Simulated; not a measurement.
SiO2 in space group Ama2 (No. 40; Si on 8c, O on 4a, O on 8c, O on 4b) at seven volumes, plane-wave PAW r²SCAN, shape and atoms relaxed at each. One row is withheld.

| V (Å³/atom) | P (GPa) | gap on the k-mesh (eV) |
|---|---|---|
| 13.764 | 2.79 | 6.70 |
| 14.218 | 1.73 | 6.60 |
| 14.671 | 0.81 | 6.50 |
| 15.125 | 0.00 | 6.41 |
| 15.579 | -0.72 | 6.32 |
| 16.033 | -1.36 | 6.23 |
| 16.486 | ? | ? |

Problem. Fit the shown pressures and predict the withheld one.

Solution. Third-order Birch–Murnaghan: P = (3/2)B₀(x^(7/2) − x^(5/2))[1 + (3/4)(B′ − 4)(x − 1)] with x = (V₀/V)^(2/3). Least squares on the six rows gives V₀ = 15.123 Å³/atom, B₀ = 25.50 GPa, B′ = 3.21. At V = 16.486, x = 0.9441 and P = -1.91 GPa. The run itself gave -1.99 GPa. Forces were relaxed only to 0.01 eV/Å, so part of the difference may be scatter in the computed pressure and not a failure of the fit.

Problem. Do the same for the gap.

Solution. A parabola in y = ln(V/V₀) gives E_g = 6.41 + (-3.1)y + (0)y² eV; at y = 0.0863 the fit with unrounded coefficients gives 6.15 eV. The run gave 6.15 eV.

The workflow started from a Materials Project entry (that database holds measured and hypothetical structures alike); the Crystallography Open Database copy checked does not list it. It is not the phase usual at ambient conditions (quartz, space group No. 152 or 154). Symmetry was held in the r²SCAN relaxation; its stability against distortions is not shown here.

Potentials: the later of the program's two PAW sets.
